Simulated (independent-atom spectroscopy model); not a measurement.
## Ba₄MgSi₂N₆: ion backscattering

Material: Ba₄MgSi₂N₆, density 5.026 g/cm³ (from a DFT-relaxed cell). Calculated for a thin film: kinematic factor at the mean atomic weight, Rutherford cross section in the laboratory frame with L'Ecuyer screening, area = atoms × cross section. Energy loss, isotope splitting and nuclear resonances are left out, resolution is ideal, and atoms about as light as the ion give no peak.

Conditions: 2.3 MeV ⁴He ions, scattering angle 170°.

```
energy (keV)  assignment  relative intensity  kinematic factor  cross section (b/sr)
         716           N                 2.0            0.3113                0.0412
        1189          Mg                 1.1            0.5170                 0.136
        1301          Si                 3.0            0.5657                 0.187
        2049          Ba               100.0            0.8907                  3.09
```

Problem. How do the shares of the listed intensity compare with the atomic fractions?

Solution. Ba: 94.2 % of the intensity, 30.8 % of the atoms; Si: 2.9 % of the intensity, 15.4 % of the atoms; N: 1.9 % of the intensity, 46.2 % of the atoms; Mg: 1.0 % of the intensity, 7.7 % of the atoms. The Rutherford cross section grows roughly as Z².
